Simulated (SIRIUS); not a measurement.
Set-up for a self-consistent single point of Te₂Mo (P6_3/mmc, 12 atoms in the cell; from Materials Project mp-602, changed as shown).

```
CELL_PARAMETERS angstrom
      3.49434     0.00000     0.00000
      0.00000     6.05237     0.00000
      0.00000     0.00000    14.35482
ATOMIC_POSITIONS crystal
  Te 0.00000 0.33333 0.62782
  Te 0.50000 0.16667 0.37218
  Te 0.50000 0.16667 0.12782
  Te 0.00000 0.33333 0.87218
  Te 0.50000 0.83333 0.62782
  Te 0.00000 0.66667 0.37218
  Te 0.00000 0.66667 0.12782
  Te 0.50000 0.83333 0.87218
  Mo 0.00000 0.33333 0.25000
  Mo 0.50000 0.16667 0.75000
  Mo 0.50000 0.83333 0.25000
  Mo 0.00000 0.66667 0.75000
```

Computed with LDA (PW92), GBRV LDA ultrasoft pseudopotentials (plane waves; SIRIUS).

SIRIUS settings:

- parameters.ngridk: 6 4 2
- parameters.xc_functionals: [XC_LDA_X, XC_LDA_C_PW]
- parameters.gk_cutoff: 6.325 1/bohr
- parameters.pw_cutoff: 14.143 1/bohr
- parameters.smearing: fermi_dirac
- parameters.smearing_width: 0.00183747 Ha
- potentials: GBRV LDA ultrasoft pseudopotentials
- parameters.electronic_structure_method: pseudopotential
- parameters.num_bands: 62
- parameters.num_mag_dims: 0
- parameters.num_dft_iter: 100
- parameters.energy_tol: 1e-07 Ha
- parameters.density_tol: 1e-06
- mixer.type: anderson
- mixer.beta: 0.7
- mixer.use_hartree: true

Q: Estimate, at this level of theory: gap on the k-point mesh, pressure and largest force (vector length).

A: The run gave:

* **Gap on the k-point mesh**: 0.94 eV
* **Pressure**: 2.25 GPa
* **Largest force (vector length)**: 0.747 eV/Å

Gaps are taken between levels on the mesh.

For comparison: a first run was changed to give this one (lattice scaled by 0.98), and from it to this one the free energy falls by 9.0 meV/atom, the pressure goes from -3.81 to 2.25 GPa, the largest force goes from 0.185 to 0.747 eV/Å and the gap on the mesh goes from 0.905 to 0.937 eV.

Spin-orbit coupling is left out, which matters for bands and gaps with elements this heavy. The structure comes from a collection of computed structures, made at another level of theory; the collection holds predicted forms beside known ones.

Cost on one core: roughly 10 core-minutes.
